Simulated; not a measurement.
WC:
```
CELL_PARAMETERS angstrom
      0.00000     2.17280     2.17280
      2.17280     0.00000     2.17280
      2.17280     2.17280     0.00000
ATOMIC_POSITIONS crystal
  W  0.00000 0.00000 0.00000
  C  0.50000 0.50000 0.50000
```

Relaxed with PBEsol. Special points in fractions of this cell's reciprocal vectors: Γ (0.000, 0.000, 0.000); X (0.500, 0.000, 0.500); U (0.625, 0.250, 0.625); K (0.375, 0.375, 0.750); L (0.500, 0.500, 0.500); W (0.500, 0.250, 0.750).

Problem. List the band energies nearest the Fermi level at these points for plane-wave PAW PBEsol.

Solution. In eV from the Fermi level; about four levels below (more at Γ) and three above (degenerate sets whole), none deeper than 8.9 eV; … stands for higher levels left out; points with the same levels are listed once.

```csv
k,below,above
Γ,-2.92 -2.92 -2.92 -1.13 -1.13 -1.13 -1.05 -1.05,…
X,-6.06 -5.70 -2.57 -2.57,0.85 2.34 2.34
U,-7.19 -6.07 -5.04 -1.80,1.45 2.59 4.99
L,-6.83 -6.83,1.05 1.05 2.38
W,-6.53 -6.25 -6.25,0.46 0.46 2.35
```

Space group Fm-3m (rock salt). The first step of the workflow began from a Materials Project structure, measured or hypothetical; the Crystallography Open Database copy checked does not list it. It is not the phase usual at ambient conditions (space group No. 187). The PBEsol relaxation kept the symmetry of its start; its stability against distortions is not shown here. No spin polarisation was allowed. Its formation energy is positive at this level, so the cell may be metastable or incomplete. Spin–orbit coupling is left out wherever it is not named.

Potentials: the earlier of the program's two PAW sets. The files were generated under PBE; for other functionals the program regenerates the frozen cores, and for LDA and PBEsol the local potential too.
